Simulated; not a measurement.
ZrO2:
```cif
data_O8Zr4
_chemical_formula_sum 'Zr4 O8'
_space_group_name_H-M_alt 'Pnma'
_space_group_IT_number 62
_space_group_name_Hall '-P 2ac 2n'
_cell_length_a 7.58006
_cell_length_b 3.39881
_cell_length_c 5.34906
_cell_angle_alpha 90.000
_cell_angle_beta 90.000
_cell_angle_gamma 90.000
loop_
_atom_site_label
_atom_site_type_symbol
_atom_site_symmetry_multiplicity
_atom_site_Wyckoff_symbol
_atom_site_fract_x
_atom_site_fract_y
_atom_site_fract_z
_atom_site_occupancy
Zr1 Zr 4 c 0.33068 0.25000 0.35480 1
O1 O 4 c 0.11059 0.25000 0.10711 1
O2 O 4 c 0.14145 0.25000 0.62804 1
```

Relaxed with LDA.

Give the optical modes at the zone centre with their infrared activity from DFPT, LDA in a plane-wave PAW code.

Transverse frequencies, without the LO–TO term; a row sums one degenerate level.

```
ω (cm⁻¹)  degeneracy  IR ((D/Å)²/amu)     activity  symmetry
--------  ----------  ---------------  -----------  --------
98                 1             0.00  IR-inactive        Ag
124                1             0.00  IR-inactive       B3g
170                1             0.00  IR-inactive        Au
175                1             0.00  IR-inactive       B1g
199                1             0.00  IR-inactive       B2g
211                1             1.36           IR       B3u
214                1             0.00  IR-inactive        Ag
239                1             0.42           IR       B1u
306                1             0.00  IR-inactive       B2g
327                1            97.90           IR       B2u
330                1            22.38           IR       B3u
344                1             0.00  IR-inactive        Ag
348                1            10.74           IR       B1u
358                1             0.00  IR-inactive       B2g
362                1             0.00  IR-inactive        Au
398                1             0.00  IR-inactive       B1g
402                1            88.67           IR       B1u
407                1             0.00  IR-inactive       B3g
430                1            40.06           IR       B3u
433                1             0.00  IR-inactive        Ag
477                1             0.00  IR-inactive        Au
500                1            33.93           IR       B3u
510                1             0.00  IR-inactive       B1g
519                1             0.00  IR-inactive       B2g
529                1             0.00  IR-inactive        Ag
538                1            14.40           IR       B2u
544                1             0.00  IR-inactive       B3g
567                1             8.23           IR       B1u
588                1             0.00  IR-inactive       B2g
611                1             0.00  IR-inactive        Ag
658                1             0.00  IR-inactive       B1u
678                1             0.98           IR       B3u
714                1             0.00  IR-inactive       B2g
```

How high does the top mode go among those that the LO–TO term moves?

725 cm⁻¹ for q along x, 692 cm⁻¹ for q along y, 710 cm⁻¹ for q along z.

The workflow started from a Materials Project entry (that database holds measured and hypothetical structures alike); the Crystallography Open Database copy checked does not list it. It is not the phase usual at ambient conditions (space group No. 14). The LDA relaxation kept the symmetry of its start; whether a distortion lowers the energy is not shown. No spin polarisation was allowed.

Potentials: the later of the program's two PAW sets.
